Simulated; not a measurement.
In r²SCAN in a plane-wave PAW code, Co$_{2}$Li$_{5}$Nb$_{5}$O$_{18}$ in the trigonal phase (P3; Pearson symbol hP30) relaxes to a = 5.121 Å, c = 13.837 Å. Co on 1a has 6 nearest neighbours from 2.07 Å (octahedral). Against the elements it lies at -2.44 eV/atom, with no fitted shifts.

The Kohn–Sham gap is 0.15 eV (direct). The valence maximum lies at L and the conduction minimum at L (3 equivalent valleys). The magnetic state found is ferromagnetic. The net moment is 0.27 μB per atom.

The start of the workflow was typed in or built on a structure type; neither database checked (COD, Materials Project) lists it. Whether it is the stable phase at ambient conditions was not checked. Symmetry was held in the r²SCAN relaxation; whether a distortion lowers the energy is not shown. Magnetic state: ferromagnetic, chosen from 2 collinear starts compared on coarse meshes (ties went to the first, and starts can fall back to one state), not a proven ground state. Other orbital occupations within this spin state were not tried. No Hubbard U is applied. The references are the lowest solids computed at this level, not always the standard phases (solids in place of the gases). Scalar-relativistic: spin–orbit coupling is off unless named, which matters more the heavier the elements.

Potentials: the later of the program's two PAW sets.
